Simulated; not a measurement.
GaNi3N:
```
GaNi3N
1.0
    3.78410     0.00000     0.00000
    0.00000     3.78410     0.00000
    0.00000     0.00000     3.78410
Ga N Ni
1 1 3
Cartesian
  0.00000   0.00000   0.00000
  1.89205   1.89205   1.89205
  0.00000   1.89205   1.89205
  1.89205   1.89205   0.00000
  1.89205   0.00000   1.89205
```

Relaxed with PBE. Special points in fractions of this cell's reciprocal vectors: Γ (0.000, 0.000, 0.000); X (0.000, 0.500, 0.000); M (0.500, 0.500, 0.000); R (0.500, 0.500, 0.500).

List the band energies nearest the Fermi level at these points for plane-wave PAW PBE with spin–orbit coupling.

In eV from the Fermi level; about four levels below and three above (degenerate sets whole), none deeper than 8.9 eV; points with the same levels are listed once.

| k | below | above |
|---|---|---|
| Γ | -0.85 -0.85 -0.85 -0.85 -0.67 -0.67 | 0.76 0.76 1.83 1.83 |
| X | -0.80 -0.80 -0.71 -0.71 | 1.05 1.05 1.19 1.19 |
| M | -0.41 -0.41 -0.07 -0.07 | 3.12 3.12 3.24 3.24 |
| R | -0.84 -0.84 -0.84 -0.84 | 0.67 0.67 0.68 0.68 0.68 0.68 |

Space group Pm-3m (anti-perovskite). A made-up cell: these elements were put on the sites of a structure type; neither database checked (COD, Materials Project) lists it. Its standing as an ambient phase is unchecked. The cell was relaxed with PBE under the symmetry of its start; its stability against distortions is not shown here. The workflow began spin-polarised and lost its moments.

Potentials: the earlier of the program's two PAW sets.
